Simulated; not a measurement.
A starting guess for Ba:

```xyz
1
Lattice="-2.5125 2.5125 2.5125 2.5125 -2.5125 2.5125 2.5125 2.5125 -2.5125" Properties=species:S:1:pos:R:3 pbc="T T T"
Ba     0.0000     0.0000     0.0000
```

### Question
What pressure does the unnamed program at the r²SCAN level (PAW) find here?

### Answer
0.2 GPa.

### Question
Cell and atoms are relaxed under the start's symmetry. What changes?

### Answer
The volume grows by 2.9 % and the energy changes by -1 meV/atom; space group Im-3m. Structure at the end of this first relaxation, on a coarse k-mesh:
```xyz
1
Lattice="-2.5362 2.5362 2.5362 2.5362 -2.5362 2.5362 2.5362 2.5362 -2.5362" Properties=species:S:1:pos:R:3 pbc="T T T"
Ba     0.0000     0.0000     0.0000
```

Symmetry was held in the r²SCAN relaxation. Spin–orbit coupling is left out wherever it is not named.

Potentials: the earlier of the program's two PAW sets. The files were generated under PBE; for other functionals the program regenerates the frozen cores, and for LDA and PBEsol the local potential too.
